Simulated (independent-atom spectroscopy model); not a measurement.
Simulated for a thin foil from relativistic binary-encounter-Bethe cross sections with tabulated yields, Coster-Kronig feeding and branching; no absorption or detector response. Only a fixed set of main lines is modelled (Kα, Kβ; from Sc Lℓ, Lη, Lα, Lβ1-4,6,15, Lγ1-3; from Gd Mα and Mβ, which are rough), and Siegbahn partners within 80 eV are merged at their weighted mean. Lines under 0.5 % are left out. Conditions: 200 keV beam, spectrum up to 20 keV.

**Question.** Every element of the compound shows at least one peak. Which elements are present, and in what ratio?

```tsv
energy (keV)	relative intensity
0.525	93.3
2.016	1.3
2.293	33.1
2.395	11.9
2.422	100.0
2.467	2.6
2.518	1.1
2.525	51.0
9.419	3.2
10.731	6.1
10.839	53.7
11.712	0.56
12.480	0.79
12.691	2.7
12.976	11.6
13.024	20.5
13.211	2.9
15.248	4.2
15.582	0.69
15.709	0.81
17.374	5.0
17.479	9.5
19.601	2.4
```

In this model the signal per atom, relative to the largest, is 0.311 for the peak at 0.525, 0.662 for the peak at 2.293, 1.00 for the peak at 2.422.

**Answer.** Bi₂MoO₆. Assignments: 0.525 O Kα1,2, 2.016 Mo Lℓ, 2.293 Mo Lα1,2, 2.395 Mo Lβ1, 2.422 Bi Mα1,2, 2.467 Mo Lβ3,4, 2.518 Mo Lβ2,15, 2.525 Bi Mβ, 9.419 Bi Lℓ, 10.731 Bi Lα2, 10.839 Bi Lα1, 11.712 Bi Lη, 12.480 Bi Lβ6, 12.691 Bi Lβ4, 12.976 Bi Lβ2,15, 13.024 Bi Lβ1, 13.211 Bi Lβ3, 15.248 Bi Lγ1, 15.582 Bi Lγ2, 15.709 Bi Lγ3, 17.374 Mo Kα2, 17.479 Mo Kα1, 19.601 Mo Kβ1,3. Intensity over signal per atom gives O 93.3/0.311 ≈ 300, Mo 33.1/0.662 ≈ 50, Bi 100.0/1.00 ≈ 100, in the ratio 6 : 1 : 2.
